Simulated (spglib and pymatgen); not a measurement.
**ZnS: a form to analyse**

ZnS: trigonal, a = 3.8083 Å, b = 3.8083 Å, c = 43.6251 Å, α = 90.00°, β = 90.00°, γ = 120.00°.

**Question.** Give the spacings of the planes (232) and (2 -1 1) and the angle between them.

**Answer.** d(232) = 0.756 Å, d(2 -1 1) = 1.902 Å, angle between normals 66.5°; both lie in the zone [5 2 -8].

**Question.** Compute d for (102) and (331) and their interplanar angle.

**Answer.** d(102) = 3.261 Å, d(331) = 0.635 Å, angle between normals 30.9°; both lie in the zone [-6 5 3].

**Question.** Give the spacings of the planes (2 -2 3) and (-2 1 2) and the angle between them.

**Answer.** d(2 -2 3) = 1.639 Å, d(-2 1 2) = 1.897 Å, angle between normals 147.9°; both lie in the zone [-7 -10 -2].

Coordinates from mp-556392 of the Materials Project (computed, not measured). Analysis: spglib and pymatgen, 0.01 Å.
